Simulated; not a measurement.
Input file for the program:

Input:
```yaml
crystal:
  lattice:
    - [3.5841150963, 0.0, 0.0]
    - [-1.7920575482, 3.1039347235, 0.0]
    - [0.0, 0.0, 11.5601132266]
  atoms:
    - { symbol: La, position: [0.0, 0.0, 0.0] }
    - { symbol: La, position: [0.0, 0.0, 0.5] }
    - { symbol: La, position: [0.3333333333, 0.6666666667, 0.25] }
    - { symbol: La, position: [0.6666666667, 0.3333333333, 0.75] }
kpoints:
  mp_grid: { grid: [13, 13, 4] }
  band_path:
    path:
      - [[0.0, 0.0, 0.0], [0.5, 0.0, 0.0], [0.3333333333, 0.3333333333, 0.0], [0.0, 0.0, 0.0], [0.0, 0.0, 0.5], [0.5, 0.0, 0.5], [0.3333333333, 0.3333333333, 0.5], [0.0, 0.0, 0.5]]  # Γ-M-K-Γ-A-L-H-A
      - [[0.5, 0.0, 0.5], [0.5, 0.0, 0.0]]  # L-M
      - [[0.3333333333, 0.3333333333, 0.5], [0.3333333333, 0.3333333333, 0.0]]  # H-K
    npoints: 12
basis: { xc_grid: 2 }
hamiltonian:
  xc: lda
  pseudopotentials: { kind: paw }
scf:
  n_extra_bands: 8
  convergence: { dr2_threshold: 0.0000000001 }
  occupations: { method: gaussian, width: 0.1 }
checkpoint: { write: metal.run }
output:
  forces: true
  stress: true
  eigenvalues: true
  cutoff_correction: 700 eV
  dos:
    e_range: [-15.0, 12.0]
    de: 0.05
    nscf_kmesh: { grid: [20, 20, 6] }
    projected: { site_lists: { cell: [La] } }
```

Output (shortened):

```
La: projections on atomic orbitals take those of the free atom [Kr 4d10] 4f0 5s2 5p6 5d1 6s2, of charge +0.00 (hamiltonian.pseudopotentials.projection_atoms) …
Pseudopotential: La, paw, valence charge 11
Functional definition: SPW92
Crystal: 4 atoms, lattice volume = 128.605 Å³
Basis set: ecut = 420 eV, 2469 PW (Γ), exchange–correlation on 48×48×160 points (8 copies of the dense FFT grid, shifted against one another)
Bands: 30, of which v1, the nominal top of the filled ones, is band 22 counted from 1 (21 counted from 0)
Symmetry: 24 space group operations
Space group: P63/mmc (ITA 194), of the structure as read, at distance tolerance 5.0e-5 Å
k-points: 63 of 676
SCF iter   1: F=—  HF=-24304.631392 eV  |F-HF|=—  |Δ(HF+E_count)|=         —  Δρ=6.35e-3  dr2=4.77e-2  ethr=1.77e-3  ⟨swp⟩=5.8  Hψ=9063  notcnv=0
preconditioner: auto → Kerker (q_TF=auto, 2.282 Å⁻¹)
SCF iter   2: F=—  HF=-24304.619667 eV  |F-HF|=—  |Δ(HF+E_count)|=   1.17e-2  Δρ=3.57e-3  dr2=1.72e-2  ethr=1.08e-4  ⟨swp⟩=3.2  Hψ=4361  notcnv=0  defer=122
SCF iter   3: F=—  HF=-24304.616201 eV  |F-HF|=—  |Δ(HF+E_count)|=   3.47e-3  Δρ=7.35e-4  dr2=9.92e-4  ethr=3.92e-5  ⟨swp⟩=2.8  Hψ=2651  notcnv=0  defer=122
SCF iter   4: F=—  HF=-24304.616001 eV  |F-HF|=—  |Δ(HF+E_count)|=   2.00e-4  Δρ=1.25e-4  dr2=2.25e-5  ethr=2.25e-6  ⟨swp⟩=1.5  Hψ=1822  notcnv=0  defer=122
SCF iter   5: F=—  HF=-24304.616003 eV  |F-HF|=—  |Δ(HF+E_count)|=   1.80e-6  Δρ=3.89e-5  dr2=4.45e-6  ethr=5.12e-8  ⟨swp⟩=2.2  Hψ=3089  notcnv=0  defer=122
SCF iter   6: F=—  HF=-24304.616002 eV  |F-HF|=—  |Δ(HF+E_count)|=   8.40e-7  Δρ=8.88e-6  dr2=1.34e-7  ethr=1.01e-8  ⟨swp⟩=2.0  Hψ=2354  notcnv=0  defer=122
SCF iter   7: F=—  HF=-24304.616002 eV  |F-HF|=—  |Δ(HF+E_count)|=   7.92e-9  Δρ=1.66e-6  dr2=3.81e-9  ethr=3.06e-10  ⟨swp⟩=2.1  Hψ=2392  notcnv=0  defer=122
SCF iter   8: F=-24304.616002 eV  HF=-24304.616002 eV  |F-HF|=0.00e0  |Δ(HF+E_count)|=  2.18e-11  Δρ=2.90e-7  dr2=8.48e-11  ethr=1.00e-12  ⟨swp⟩=15.8  Hψ=12264  notcnv=0
SCF 1 converged in 8 iterations: F = -24304.616002 eV  dr2 = 8.48e-11
NSCF: frozen V_eff on 111 k-points
NSCF: frozen V_eff on 176 k-points
SCF converged after 8 iterations
Free energy (F): -24304.616002 eV
Harris-Foulkes:  -24304.616002 eV  (|F-HF|=0.00e0)
Internal energy: -24304.587336 eV  (E = F + TS)
E sigma→0 (E₀):  -24304.601669 eV
Entropy (-TS):   -0.028666 eV (-7.166 meV/atom)
Estimated correction to a cutoff of 700 eV: -0.001221 eV
Fermi energy:    12.772896 eV
--- Per-component energies (eV) ---
  E_band       = -99.613268
  E_kinetic    = 782.347511
  E_local      = -1156.647382  (includes V_loc(G=0)·N_el)
  E_nonlocal   = 395.471679
  E_hartree    = 370.150384
  E_xc         = -557.578049
  E_vxc        = -595.180798  (∫ρ·V_xc dr)
  E_paw        = -20974.512564  (= ΣΔE_a)
  E_vpaw       = -265.905125  (= ΣTr[D̂ρ^β])
  E_aug_tail   = -0.000001  (compensation charges beyond the density's cutoff)
  E_ewald      = -3165.109778
  E_core_change = 1.290865  (= ΣΔE_core)
  E_smearing   = -0.028666  (= −TS)
  E_closure    = 0.000000  (closes the sum)
  Σ components = -24304.616002   (vs F -24304.616002, Δ=0.00e0)
  [band-id]    e_kinetic+e_local+e_nonlocal+2·e_hartree+e_vxc+e_vpaw+e_augmentation_tail = -99.613350   (vs E_band -99.613268, Δ=-8.14e-5)
--- Forces (eV/Å), atoms counted from 1 ---
  atom   1  La     0.00000000     0.00000000     0.00000000
  atom   2  La     0.00000000     0.00000000     0.00000000
  atom   3  La     0.00000000     0.00000000     0.00000000
  atom   4  La     0.00000000     0.00000000     0.00000000
  max |Σ_I F_I| component: 6.94e-18 eV/Å
--- Stress (GPa, compression-positive) ---
        0.002995       0.000000       0.000000
        0.000000       0.002995       0.000000
        0.000000       0.000000       0.001213
  P = ⅓ Tr σ = 0.0024 GPa (0.024 kbar)
--- Band table (eV; the first three rows and the last of 63) ---
  k-point 0: bands = ["-20.0210", "-19.8524", "-19.8420", "-19.6636", "-4.6667", "-3.6933", "-3.6827", "-2.8464", "-2.8464", "-2.7116", "-2.7116", "-2.7044", "-2.7044", "-2.5642", "-2.5642", "-2.5332", "9.6588", "10.7983", "11.0094", "11.0319", "13.3609", …
  k-point 1: bands = ["-20.0081", "-19.9150", "-19.7780", "-19.6780", "-4.5965", "-4.0783", "-3.2727", "-2.8361", "-2.8361", "-2.7617", "-2.7617", "-2.6536", "-2.6536", "-2.6301", "-2.5754", "-2.5754", "9.8081", "10.6995", "10.8373", "11.0475", "13.2900", …
  k-point 2: bands = ["-19.9711", "-19.9711", "-19.7184", "-19.7184", "-4.3932", "-4.3932", "-2.8966", "-2.8966", "-2.8065", "-2.8065", "-2.8065", "-2.8065", "-2.6069", "-2.6069", "-2.6069", "-2.6069", "10.2073", "10.2073", "10.9395", "10.9395", "13.4594", …
  k-point 62: bands = ["-19.6141", "-19.6141", "-19.5870", "-19.5870", "-4.2147", "-4.2147", "-4.1180", "-4.1180", "-3.8078", "-3.8078", "-3.6778", "-3.6778", "-3.1395", "-3.1395", "-3.0172", "-3.0172", "11.3467", "11.3467", "12.3139", "12.3139", "12.7591", …
```

Cost: very roughly 100 core-seconds on shared cores.

Space group P6_3/mmc (dhcp (α-La type)). Symmetry was held in the LDA relaxation. Spin–orbit coupling is left out wherever it is not named.

Potentials: the later of the program's two PAW sets.

The program is a plane-wave DFT code.
